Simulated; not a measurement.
# Decision note: Layers for a solidly mounted resonator

An acoustic mirror alternates quarter-wave layers of high and low impedance; the larger the ratio, the fewer layers. α-quartz SiO2 serves as the reference. Each row is paired with the reference. Frequency 2 GHz, 4 pairs, polycrystalline averages.

Computed with a plane-wave PAW program. density: LDA, relaxed cell; longitudinal speed: LDA, elastic tensor, Hill average.

Runs started from generated or typed cells of the structure named: monoclinic ZrO2. No claim is made that these are known or stable phases: LiNbO3 (R-3, hR10). Over 15 meV/atom above the lowest phase of their formula at hand: LiNbO3 (R-3, hR10) (31 meV/atom, r²SCAN). Spin–orbit coupling is left out unless named.

Definitions used: Z = ρ v_l; layer = v_l/4f; ratio = larger Z over smaller Z; isolation ≈ 20 × 4 × log₁₀(ratio), up to a constant set by the substrate.

PtAs2 (Pa-3) has density 10.91 g/cm³, longitudinal speed 5.18 km/s. That gives Z = 10.91 × 5.18 = 56.51 MRayl; quarter wave: 5.18 km/s/(4 × 2 GHz) = 648 nm; impedance ratio: larger of 56.51/15.29 and its inverse = 3.696; isolation: 20 × 4 × log₁₀(3.696) = 45 dB.

α-quartz SiO2, the reference, has density 2.72 g/cm³, longitudinal speed 5.62 km/s. That gives Z = 2.72 × 5.62 = 15.29 MRayl; quarter wave: 5.62 km/s/(4 × 2 GHz) = 703 nm; impedance ratio: larger of 15.29/15.29 and its inverse = 1.000; isolation: 20 × 4 × log₁₀(1.000) = 0 dB.

Monoclinic ZrO2 has density 6.01 g/cm³, longitudinal speed 7.20 km/s. That gives Z = 6.01 × 7.20 = 43.27 MRayl; quarter wave: 7.20 km/s/(4 × 2 GHz) = 900 nm; impedance ratio: larger of 43.27/15.29 and its inverse = 2.830; isolation: 20 × 4 × log₁₀(2.830) = 36 dB.

LiNbO3 (R-3, hR10) has density 4.64 g/cm³, longitudinal speed 5.78 km/s. By the same steps, impedance 26.82 MRayl, quarter wave 723 nm, impedance ratio 1.754, isolation 20 dB.

By impedance ratio (highest first): PtAs2 (3.696 ± 0.24), monoclinic ZrO2 (2.830 ± 0.18), LiNbO3 (R-3, hR10) (1.754 ± 0.11). The ± follows from allowances picked for this note (density 4 %, longitudinal speed 5 %), carried to first order and added in quadrature, each row's own inputs moving alone; ≈ joins neighbours closer than their two ± added in quadrature.

Decision: PtAs2 comes first by impedance ratio. This holds for the figure and assumptions above, and the caveats below decide whether it survives in a device.

Sputtered films are textured or amorphous and softer than these crystals; shear waves need a mirror of their own. Where several phases of a formula are at hand, those over 0.1 eV/atom above the lowest were not drawn (by r²SCAN where it compared them, else by the largest value; a layered or molecular lowest phase counts only with a dispersion term); other phases could lie lower still. Rows are a sample by related chemistry or structure, familiar materials first, kept where one row at least reaches a ratio of 2.5. Limits of the draw: impedance over 8 MRayl; for moduli and speeds, an anisotropy index under 2.5, no layered crystals; no unfamiliar magnets, and cubic perovskites only if shown or known to be stable. As a rule kept out of such tables: 4f compounds, open-shell compounds run without a Hubbard term, cells found unstable in the tests at hand, cells close to a higher symmetry, and runs set to a pressure or over 12 % in volume from the crystal's fullest run.
